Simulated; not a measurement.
Li₃N in space group P6/mmm (No. 191; Li on 1b, Li on 2c, N on 1a) at seven volumes, plane-wave PAW PBE, shape and atoms relaxed at each. One row is withheld.

```json
[
 {"V (Å³/atom)": "10.058", "P (GPa)": "5.98", "gap on the k-mesh (eV)": "1.33"},
 {"V (Å³/atom)": "10.389", "P (GPa)": "3.69", "gap on the k-mesh (eV)": "1.24"},
 {"V (Å³/atom)": "10.721", "P (GPa)": "?", "gap on the k-mesh (eV)": "?"},
 {"V (Å³/atom)": "11.052", "P (GPa)": "0.00", "gap on the k-mesh (eV)": "1.07"},
 {"V (Å³/atom)": "11.384", "P (GPa)": "-1.49", "gap on the k-mesh (eV)": "0.99"},
 {"V (Å³/atom)": "11.715", "P (GPa)": "-2.77", "gap on the k-mesh (eV)": "0.92"},
 {"V (Å³/atom)": "12.047", "P (GPa)": "-3.89", "gap on the k-mesh (eV)": "0.85"}
]
```

**Question.** Fit the shown pressures and predict the withheld one.

**Answer.** P = (3/2)B₀(x^(7/2) − x^(5/2))[1 + (3/4)(B′ − 4)(x − 1)] with x = (V₀/V)^(2/3). Least squares on the six rows gives V₀ = 11.052 Å³/atom, B₀ = 53.1 GPa, B′ = 3.79. At V = 10.721, x = 1.0205 and P = 1.71 GPa. The run itself gave 1.71 GPa.

**Question.** Do the same for the gap.

**Answer.** A parabola in y = ln(V/V₀) gives E_g = 1.07 + (-2.7)y + (1)y² eV; at y = -0.0304 that is 1.15 eV. The run gave 1.15 eV.

The PBE relaxation kept the symmetry of its start. At this level the phase is dynamically unstable (imaginary phonons).

Potentials: the later of the program's two PAW sets.
